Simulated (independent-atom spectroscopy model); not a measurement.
X-ray reflectivity of Bi₂Se₃ / Rh / SiC

Calculated: specular X-ray reflectivity by Parratt recursion with Névot-Croce roughness and Henke factors; no beam divergence or background; θ is the grazing angle of incidence, not 2θ. Photon energy 10000 eV; layers from the top.

```
 layer  density (g/cm³)  thickness (nm)  roughness of its top (nm)
Bi₂Se₃             5.82            9.27                       0.81
    Rh            11.65            4.91                       0.67
   SiC             3.21       substrate                       0.84
```

```csv
θ (°),log₁₀ R
0.1,-0.02
0.15,-0.04
0.2,-0.06
0.25,-0.13
0.3,-0.35
0.35,-0.91
0.4,-0.90
0.45,-0.92
0.5,-1.18
0.55,-1.68
0.6,-2.30
0.65,-2.43
0.7,-2.53
0.75,-2.92
0.8,-3.58
0.85,-3.53
0.9,-3.40
0.95,-3.60
1,-3.97
1.05,-3.90
1.1,-3.70
1.15,-3.70
1.2,-3.90
1.25,-4.30
1.3,-4.88
1.35,-5.35
1.4,-5.40
1.45,-5.52
1.5,-5.64
1.55,-5.62
1.6,-5.62
1.65,-5.76
1.7,-6.01
1.75,-6.22
1.8,-6.23
1.85,-6.23
1.9,-6.33
1.95,-6.55
2,-6.88
2.05,-7.28
2.1,-7.64
2.15,-7.83
2.2,-7.89
2.25,-7.93
2.3,-8.01
2.35,-8.15
2.4,-8.35
2.45,-8.58
2.5,-8.78
2.55,-8.94
```

The reflectivity stays below one half from 0.3° on. Away from its ends the grid shows 2 minima deeper than 0.02 in log₁₀ R, and log₁₀ R is -8.9 at 2.55°.
